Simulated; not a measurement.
A geometry of AlFe away from equilibrium: step 12 of the relaxation of a generated cell, AlFe built in the AFLOW prototype AB_oC8_63_c_c (B33, as in CrB). Method: PBEsol (plane waves to 420 eV, PAW, scalar-relativistic). Γ-centred k-mesh 11×11×10 on the run's cell (coarser than for final values), Fermi–Dirac smearing 0.05 eV.

```xyz
4
Lattice="1.3542 -4.7304 0.0000 1.3542 4.7304 0.0000 0.0000 0.0000 3.8088" Properties=species:S:1:pos:R:3:forces:R:3 pbc="T T T" free_energy=-9947.418 pressure_GPa=3.1
Fe     1.3542    -0.5855     0.9522    0.0000    0.0681    0.0000
Fe     1.3542     0.5855     2.8566    0.0000   -0.0681    0.0000
Al     1.3542    -3.1296     0.9522    0.0000   -0.0088    0.0000
Al     1.3542     3.1296     2.8566    0.0000    0.0088    0.0000
```

Positions in Å, forces in eV/Å, free energy of the cell in eV (comparable only within this code, potentials and settings). Largest force: 0.07 eV/Å, on Fe1, Fe2 (atoms numbered as listed); the geometry lies 0.01 eV/atom above the end of its relaxation.

Spin-polarised start, with parallel moments on Fe.

Spin state reached: ferromagnetic (net 0.74 μB/atom), from parallel starting moments; other spin orders were not run from this start.

The run could not lose the symmetry of its start: the end is stationary, and may be a saddle point rather than a minimum.

The end of the path is a generated cell of AlFe: the first start was made by placing the elements on the sites of a structure type, and the end was not matched to a known phase here, so it may be hypothetical. Known forms of AlFe include space group No. 221.
